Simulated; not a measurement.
How far is this LaBr₃ from the hull?

Computed with DFT PBE, scalar-relativistic, plane waves, PAW. Settings: cutoff 420 eV, Γ-centred meshes spaced at most about 0.3 Å⁻¹ (2π included), Gaussian smearing. No spin polarisation.

The zero of energy is the elements' standard structures at the same level; no fitted shifts are applied. The references include crystalline Br.

These are static total energies at zero pressure. The reference form of Br is held partly by dispersion forces, which this level lacks.

The competitors are the elements and 3 reference phases of this chemical system (from databases or known types: La2Br5, LaBr2, LaBr3), relaxed at the same level; other known phases may be missing.

The candidate was reached from: PrPb3 type (Pm-3m).

```
La Br
1.0
     4.79708    0.00000    0.00000
     0.00000    4.79708    0.00000
     0.00000    0.00000    4.79708
La Br
1 3
Direct
  0.00000 0.00000 0.00000
  0.00000 0.50000 0.50000
  0.50000 0.00000 0.50000
  0.50000 0.50000 0.00000
```

Problem. Where does it stand against these competitors?

Solution. Not the lowest form: another structure of the same formula lies lower. Its formation energy is -1.470 eV/atom. The lowest competing phase at this composition is this:

```
phase       space group             source  share of atoms  ΔE_f (eV/atom)
LaBr3  P6_3/m (No. 176)  Materials Project          1.0000          -2.021
```

The candidate lies 0.55 eV/atom above this phase. The candidate matches no cell in the subsets of the Crystallography Open Database and the Materials Project at hand. A phase this far over the hull is unlikely to be made.
